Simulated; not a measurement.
Q: TaS₂ in space group P6_3/mmc (No. 194; Ta on 2b, S on 4f) is relaxed with r²SCAN+D4 in a plane-wave PAW code. What lattice parameters of the conventional cell result?

A: a = 3.326 Å, c = 12.316 Å.

Q: Give the free coordinates with the occupied sites.

A: In one choice of origin and axes:

```tsv
atom	site	symmetry	x	y	z
Ta	2b	-6m2	0.0000	0.0000	0.2500
S	4f	3m.	0.3333	0.6667	0.1241
```

Q: Is it a metal or does it have a gap at this level?

A: No gap at this level.

The workflow started from a Materials Project entry (that database holds measured and hypothetical structures alike); the Crystallography Open Database files this formula in space group No. 194, but the cells were not matched. It is not the phase usual at ambient conditions (space group No. 164). The r²SCAN+D4 relaxation kept the symmetry of its start; whether a distortion lowers the energy is not shown. No spin polarisation was allowed. Scalar-relativistic: spin–orbit coupling is off unless named, which matters more the heavier the elements.

Potentials: the later of the program's two PAW sets.
